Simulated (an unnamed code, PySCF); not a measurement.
H5PSi (SMILES [SiH3]P): values from several kinds of calculation

| quantity | value | level | conditions |
|---|---|---|---|
| highest occupied level | -7.43 eV | B3LYP/def2-TZVPD, PySCF | [1] |
| highest occupied level | -8.59 eV | M06-2X/def2-TZVPD, PySCF | [2] |
| highest occupied level | -6.52 eV | PBE/def2-TZVPD, PySCF | [2] |
| orbital gap | 7.14 eV | B3LYP/def2-TZVPD, PySCF | [1] |
| orbital gap | 8.95 eV | M06-2X/def2-TZVPD, PySCF | [2] |
| orbital gap | 5.77 eV | PBE/def2-TZVPD, PySCF | [2] |
| atomisation energy | 456.5 kcal/mol | CCSD(T)/CBS(cc-pV(Q+d)Z,cc-pV(5+d)Z) + [CCSDT(Q) - CCSD(T)]/cc-pV(T+d)Z + core + X2C, the unnamed code | [3] |
| atomisation energy De | 458.3 kcal/mol | RI-MP2/CBS(aug-cc-pV(T+d)Z,aug-cc-pV(Q+d)Z)+[CCSD(T)-MP2]/aug-cc-pV(T+d)Z, the unnamed code | [4] |
| vertical ionisation energy (to the doublet) | 9.97 eV | RI-MP2/CBS(def2-TZVPPD,def2-QZVPPD)+[CCSD(T)-MP2]/def2-TZVPPD, the unnamed code | [4] |

[1] gas phase, geometry PBE0-D3(BJ)/def2-TZVP. [2] gas phase, geometry B3LYP-D3(BJ)/def2-TZVP. [3] electronic, to ground-state atoms. No spin-orbit coupling. [4] geometry B3LYP-D3(BJ)/def2-TZVP (unnamed code). Frozen core, no spin-orbit coupling.

Read each number with its level of theory.
